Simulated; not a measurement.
ZrGe$_{2}$ in space group Cmcm (No. 63; Ge on 4c, Zr on 4c, Ge on 4c) at seven volumes, PBE (plane waves, PAW), shape and atoms relaxed at each. One row is withheld.

| V (Å³/atom) | P (GPa) |
|---|---|
| 16.812 | 12.40 |
| 17.366 | ? |
| 17.920 | 3.51 |
| 18.475 | 0.00 |
| 19.029 | -2.99 |
| 19.583 | -5.53 |
| 20.137 | -7.70 |

### Question
Fit the shown pressures and predict the withheld one.

### Answer
P = (3/2)B₀(x^(7/2) − x^(5/2))[1 + (3/4)(B′ − 4)(x − 1)] with x = (V₀/V)^(2/3). Least squares on the six rows gives V₀ = 18.475 Å³/atom, B₀ = 107 GPa, B′ = 4.26. At V = 17.366, x = 1.0421 and P = 7.56 GPa. The run itself gave 7.61 GPa.

The workflow started from an entry of the Crystallography Open Database (COD). Whether it is the stable phase at ambient conditions was not checked. The cell was relaxed with PBE under the symmetry of its start; its stability against distortions is not shown here. No spin polarisation was allowed.

Potentials: the later of the program's two PAW sets.
